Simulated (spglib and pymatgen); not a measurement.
This cell was written in a non-standard basis with a shifted origin.

```cif
data_H2Al2Ba2Si2
_chemical_formula_sum 'Al2 Ba2 H2 Si2'
_space_group_name_H-M_alt 'P 1'
_space_group_IT_number 1
_cell_length_a 9.16793
_cell_length_b 6.81762
_cell_length_c 6.81762
_cell_angle_alpha 101.050
_cell_angle_beta 90.444
_cell_angle_gamma 153.369
loop_
_space_group_symop_operation_xyz
  'x, y, z'
loop_
_atom_site_label
_atom_site_type_symbol
_atom_site_fract_x
_atom_site_fract_y
_atom_site_fract_z
_atom_site_occupancy
Al1 Al 0.86566 0.25858 0.25358 1
Al2 Al 0.86566 0.75858 0.75358 1
Ba1 Ba 0.19900 0.65765 0.85450 1
Ba2 Ba 0.19900 0.15765 0.35450 1
H1 H 0.86566 0.42375 0.08841 1
H2 H 0.86566 0.92375 0.58841 1
Si1 Si 0.53233 0.05339 0.45877 1
Si2 Si 0.53233 0.55339 0.95877 1
```

Question: What is the symmetry of this crystal? Give space group, standard cell and sites.

Answer: Trigonal, point group 3m, Pearson symbol hP4; the primitive cell holds 4 atoms. Sites, in one of the equivalent choices of origin:

Space group P3m1 (No. 156); a = 4.3342 Å, b = 4.3342 Å, c = 5.2626 Å, α = 90.00°, β = 90.00°, γ = 120.00°

```
atom  site  symmetry       x       y       z
----  ----  --------  ------  ------  ------
Ba      1a       3m.  0.0000  0.0000  0.0004
Al      1c       3m.  0.6667  0.3333  0.4653
Si      1b       3m.  0.3333  0.6667  0.5423
H       1c       3m.  0.6667  0.3333  0.1349
```

Coordinates from mp-571093 of the Materials Project (computed, not measured). By spglib and pymatgen, symprec 0.01 Å.
